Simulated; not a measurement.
IrW:
Space group Pmma (No. 51); a = 4.438 Å, b = 2.758 Å, c = 4.809 Å, α = β = γ = 90.00°

```json
[
 {"atom": "Ir", "site": "2f", "symmetry": "mm2", "x": "0.2500", "y": "0.5000", "z": "0.6761"},
 {"atom": "W", "site": "2e", "symmetry": "mm2", "x": "0.2500", "y": "0.0000", "z": "0.1725"}
]
```

Relaxed at zero pressure with the unnamed program at the PBEsol level (PAW).

Question: The volume is raised by 9 % and shape and atoms relax at that volume. What pressure results, and how do the axes share the change?

Answer: -25.5 GPa; a 2.6 %, b 2.9 %, c 3.2 %; the energy rises by 114 meV/atom.

Question: Give the new structure.

Answer: 
Space group Pmma (No. 51); a = 4.554 Å, b = 2.838 Å, c = 4.963 Å, α = 90.00°, β = 90.00°, γ = 90.00°

| atom | site | symmetry | x | y | z |
|---|---|---|---|---|---|
| Ir | 2f | mm2 | 0.2500 | 0.5000 | 0.6791 |
| W | 2e | mm2 | 0.2500 | 0.0000 | 0.1720 |

The phase is kept; no other phase was compared at this pressure.

The workflow started from an entry of the Crystallography Open Database (COD). Its standing as an ambient phase is unchecked. The cell was relaxed with PBEsol under the symmetry of its start; whether a distortion lowers the energy is not shown. The run is not spin-polarised. Axis ratios of metals converge slowly with the k-mesh, so a and c are less sure than the volume. Scalar-relativistic: spin–orbit coupling is off unless named, which matters more the heavier the elements.

Potentials: the later of the program's two PAW sets.
